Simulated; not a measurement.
An unnamed-code run. Input:

Unnamed-code input:
```yaml
crystal:
  lattice:
    - [3.7700000986, 0.0, 0.0]
    - [-1.8850000493, 3.2649158577, 0.0]
    - [0.0, 0.0, 12.13]
  atoms:
    - { symbol: La, position: [0.0, 0.0, 0.0] }
    - { symbol: La, position: [0.0, 0.0, 0.5] }
    - { symbol: La, position: [0.3333333333, 0.6666666667, 0.25] }
    - { symbol: La, position: [0.6666666667, 0.3333333333, 0.75] }
kpoints:
  mp_grid: { grid: [10, 10, 3] }
basis: { xc_grid: 2 }
hamiltonian:
  xc: pbe
  pseudopotentials: { kind: paw }
scf:
  occupations: { method: gaussian, width: 0.1 }
relax:
  f_tol: 0.02
  max_steps: 150
  cell: {}
output: { eigenvalues: true }
```

Output (shortened):

```
Relaxation: its limit of steps is 150 (relax.max_steps)
Pseudopotentials: kind: paw
Pseudopotential: La, paw, valence charge 11
Functional definition: PBE
Crystal: 4 atoms, lattice volume = 149.305 Å³
Basis set: ecut = 420 eV, 2909 PW (Γ), exchange–correlation on 54×54×180 points (8 copies of the dense FFT grid, shifted against one another)
Bands: 27, of which v1, the nominal top of the filled ones, is band 22 counted from 1 (21 counted from 0)
Symmetry: 24 space group operations
Space group: P63/mmc (ITA 194), of the structure as read, at distance tolerance 5.3e-5 Å
k-points: 28 of 300
Initial wavefunctions: pseudopotential atomic-orbital guess
Eigensolver: davidson
Functional: x = pbe(κ = 0.804, μ = 0.2195149727645171), c = pbe(β = 0.06672455060314922)
all-band conjugate gradients solve this SCF's bands
SCF 1 converged in 7 iterations: F = -25000.398776 eV  dr2 = 9.22e-9
relax step   1: F+E_penalty+E_count = -25000.39877576 eV  Δ(F+E_penalty+E_count) = +0.000e0 eV  max|allowed force component| = 1.850e-17 eV/Å  Δτ_max = 0.0000 Å  P = -0.030 GPa  Ω = 149.305 Å³  (7 SCF iters, dr2 threshold 1.00e-7 eV, accepted)
density extrapolation: transplant  |δρ|_rms = 1.380e-2 e/Å³  SAD shift = 1.081e-3 e/Å³
Crystal: 4 atoms, lattice volume = 149.177 Å³
Initial density: handed on by an earlier stage of this run
Initial wavefunctions: those handed on with the density
SCF 2 converged in 4 iterations: F = -25000.399119 eV  dr2 = 2.66e-8
relax step   2: F+E_penalty+E_count = -25000.39911893 eV  Δ(F+E_penalty+E_count) = -3.432e-4 eV  max|allowed force component| = 1.402e-17 eV/Å  Δτ_max = 0.0000 Å  P = -0.009 GPa  Ω = 149.177 Å³  energy of the carried Pulay correction = +2.724e-6 eV  (4 SCF …
density extrapolation: transplant  |δρ|_rms = 1.383e-2 e/Å³  SAD shift = 7.147e-4 e/Å³
Crystal: 4 atoms, lattice volume = 149.123 Å³
Basis set: ecut = 420 eV, 2933 PW (Γ), exchange–correlation on 54×54×180 points (8 copies of the dense FFT grid, shifted against one another)
SCF 3 converged in 4 iterations: F = -25000.399185 eV  dr2 = 1.06e-8
relax step   3: F+E_penalty+E_count = -25000.39918508 eV  Δ(F+E_penalty+E_count) = -6.616e-5 eV  max|allowed force component| = 5.435e-17 eV/Å  Δτ_max = 0.0000 Å  P = -0.001 GPa  Ω = 149.123 Å³  energy of the carried Pulay correction = +3.854e-6 eV  (4 SCF …
Crystal: 4 atoms, lattice volume = 149.123 Å³
Basis set: ecut = 420 eV, 2933 PW (Γ), exchange–correlation on 54×54×162 points (8 copies of the dense FFT grid, shifted against one another)
Initial wavefunctions: pseudopotential atomic-orbital guess (no wavefunctions were taken with the density)
SCF 4 converged in 4 iterations: F = -25000.399183 eV  dr2 = 2.40e-11
relax step   4: F+E_penalty+E_count = -25000.39918258 eV  Δ(F+E_penalty+E_count) = +2.503e-6 eV  max|allowed force component| = 5.204e-17 eV/Å  Δτ_max = 0.0000 Å  P = -0.001 GPa  Ω = 149.123 Å³  stress off target by 1.34e-3 GPa  SCF on the basis re-selected …
SCF converged after 4 iterations
Stability not checked: this state was not tested for a lower state beside it, because too few of the mixer's solves of this state at the end of the SCF gave a …
Free energy (F): -25000.399183 eV
Harris-Foulkes:  -25000.399183 eV  (|F-HF|=7.28e-12)
Internal energy: -25000.363988 eV  (E = F + TS)
E sigma→0 (E₀):  -25000.381585 eV
Entropy (-TS):   -0.035195 eV (-8.799 meV/atom)
Fermi energy:    11.002297 eV
--- Per-component energies (eV) ---
  E_band       = -183.744023
  E_kinetic    = 771.314921
  E_local      = -1342.007064  (includes V_loc(G=0)·N_el)
  E_nonlocal   = 378.298106
  E_hartree    = 424.601274
  E_xc         = -556.853549
  E_vxc        = -589.660172  (∫ρ·V_xc dr)
  E_paw        = -21663.101188  (= ΣΔE_a)
  E_vpaw       = -250.892372  (= ΣTr[D̂ρ^β])
  E_aug_tail   = -0.000001  (compensation charges beyond the density's cutoff)
  E_ewald      = -3012.616488
  E_smearing   = -0.035195  (= −TS)
  E_closure    = 0.000000  (closes the sum)
  Σ components = -25000.399183   (vs F -25000.399183, Δ=0.00e0)
--- Forces (eV/Å), atoms counted from 1 ---
  atom   1  La     0.00000000     0.00000000     0.00000000
  atom   2  La     0.00000000     0.00000000     0.00000000
  atom   3  La     0.00000000     0.00000000     0.00000000
  atom   4  La     0.00000000     0.00000000     0.00000000
  max |Σ_I F_I| component: 9.25e-18 eV/Å
--- Stress (GPa, compression-positive) ---
       -0.001343       0.000000       0.000000
        0.000000      -0.001343       0.000000
        0.000000       0.000000      -0.000812
  P = ⅓ Tr σ = -0.0012 GPa (-0.012 kbar)
  The stress holds the Pulay correction. Without it, at fixed plane waves, as pw.x and ABINIT print it: P = -0.0047 GPa
  The stress includes an estimate of the error left by incomplete SCF convergence (largest component 0.0000 GPa).
--- Band table (eV; the first three rows and the last of 28) ---
  k-point 0: bands = ["-21.8903", "-21.7931", "-21.7825", "-21.6818", "-6.2566", "-5.5929", "-5.5892", "-5.0661", "-5.0661", "-4.9794", "-4.9794", "-4.9599", "-4.9599", "-4.8705", "-4.8705", "-4.8333", "7.7725", "9.0990", "9.1161", "9.2318", "11.4757", …
  k-point 1: bands = ["-21.8768", "-21.8397", "-21.7351", "-21.6962", "-6.1716", "-5.9332", "-5.2263", "-5.0534", "-5.0534", "-5.0189", "-5.0189", "-4.9418", "-4.9197", "-4.9197", "-4.8839", "-4.8839", "7.9858", "8.5338", "9.2719", "9.3173", "11.6116", …
  k-point 2: bands = ["-21.8749", "-21.7819", "-21.7713", "-21.6751", "-6.2154", "-5.6091", "-5.6064", "-5.1672", "-5.0989", "-5.0477", "-5.0347", "-5.0025", "-4.9829", "-4.9729", "-4.8832", "-4.8514", "8.0330", "9.3357", "9.3485", "9.4736", "11.1812", …
  k-point 27: bands = ["-21.6678", "-21.6635", "-21.6467", "-21.6425", "-5.9645", "-5.9354", "-5.9277", "-5.8169", "-5.6980", "-5.6766", "-5.5511", "-5.5039", "-5.3144", "-5.2048", "-5.1614", "-5.1170", "9.9255", "9.9443", "10.3887", "10.6678", "10.7765", …
  band table: 27 of 27 bands, residual norms ≤ 1.0e-3 eV
--- Relaxed structure (3 steps of the walk, 3 accepted, 1 SCFs on fresh bases) ---
  F+E_penalty+E_count = -25000.39918258 eV   max|allowed force component| = 5.204e-17 eV/Å   (the final SCF, on the basis selected at the relaxed cell)
to start a new deck from the relaxed geometry:
  cell:  # Å, volume = 149.1226 Å³
    - [3.775334636011585, 0.0, 1.8326157666137933e-19]
    - [-1.8876673180057926, 3.26953570257331, 0.0]
    - [5.896453227450975e-19, 0.0, 12.08096977356184]
  atoms:
    - { symbol: La, position: [0.0, 0.0, 0.0] }
    - { symbol: La, position: [0.0, 0.0, 0.5000000000000001] }
    - { symbol: La, position: [0.3333333333333333, 0.6666666666666667, 0.25000000000000006] }
    - { symbol: La, position: [0.6666666666666667, 0.3333333333333333, 0.75] }
```

Cost: roughly 30 core-seconds on shared cores.

Space group P6_3/mmc (dhcp (α-La type)). The cell was relaxed with PBE under the symmetry of its start. Spin–orbit coupling is left out wherever it is not named.

Potentials: the later of the program's two PAW sets.

The unnamed code is a plane-wave DFT program.
